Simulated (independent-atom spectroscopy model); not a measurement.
Model calculation of the refractive index n = 1 − δ + i β from Henke atomic scattering factors, independent atoms; the tables cover 30 eV to 30 keV.

The intended calculation: V₆Ga₇, density 6.897 g/cm³, photon energy 22162.9 eV.

Question: The run returned δ = 2.636e-03 and β = 7.059e-05. What was wrong with the input?

Answer: The density was typed in kg/m³, 1000 times too large, and δ and β scale with it. The sound input gives δ = 2.636e-06 and β = 7.059e-08. The typed input was:

```yaml
formula: V6Ga7
density: 6897   # g/cm3
photon_energy: 22162.9   # eV
```
